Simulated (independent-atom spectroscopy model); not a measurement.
**Sb₇Mo₃: electron backscattering and penetration**

Material: Sb₇Mo₃, density 8.504 g/cm³ (from a DFT-relaxed cell). Simulated by single-scattering Monte Carlo in a thick homogeneous target (6000 tracks per energy, so values carry statistical noise): Dirac partial-wave elastic cross sections of free atoms and continuous slowing down by the Joy-Luo formula, without straggling or secondary electrons. Tracks are followed down to 3 % of the beam energy or 100 eV, whichever is larger.

Beam tilt 60° from the normal.

```
beam (keV)  backscatter coefficient  mean exit energy / beam energy  depth holding 99 % of tracks (nm)  median deposition depth (nm)  radius holding 90 % of exits (nm)
         7                     0.57                            0.79                                190                            47                                110
        15                     0.58                            0.81                                630                           160                                360
        25                     0.58                            0.81                               1500                           390                                850
```

Run: 1.1 s of CPU time on 1 thread of Intel(R) Xeon(R) Processor @ 2.60GHz (shared host), peak memory 0.87 GiB.
